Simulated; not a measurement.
LaGa2 (space group P6/mmm)

```
LaGa2
1.0
    4.33246     0.00000     0.00000
   -2.16623     3.75202     0.00000
    0.00000     0.00000     4.45995
La Ga
1 2
Direct
  0.00000   0.00000   0.00000
  0.33333   0.66667   0.50000
  0.66667   0.33333   0.50000
```

E(V) scan at fixed shape, V₀ the volume above. Symmetry pins the atoms to their sites.

Level of theory: PBE (plane waves to 420 eV, PAW, scalar-relativistic). k mesh 12×12×11 (Γ-centred), Fermi-Dirac smearing 0.05 eV. The energy includes the smearing's −TS. With the shape held, the modulus is that of even scaling; a crystal free to change shape is softer. LaGa2 is run without spin polarisation. LaGa2 was relaxed with its symmetry unable to fall. ΔE is measured from the relaxed starting cell. The last digit holds for this mesh only.

```tsv
V (Å³/atom)	ΔE (meV/atom)
20.300	176.6
21.073	106.3
21.846	56.3
22.620	23.5
23.393	5.5
24.166	0.0
24.939	4.9
25.713	18.6
26.486	39.5
27.259	66.4
28.033	98.2
```

Q: What is the fitted pressure derivative B₀′?

A: 4.4.

Q: What bulk modulus at fixed cell shape B₀ follows from a third-order Birch-Murnaghan fit?

A: 66.7 GPa. Check by three points about V = 24.166 Å³/atom, step 1.547: d²E/dV² ≈ (24 − 2·0 + 19) meV / 1.547² = 0.0180 eV/Å⁶, and V·d²E/dV² × 160.2 = 69.6 GPa.

(A scan under strain: stresses follow from slopes of the energy per volume, elastic moduli from its curvatures.)
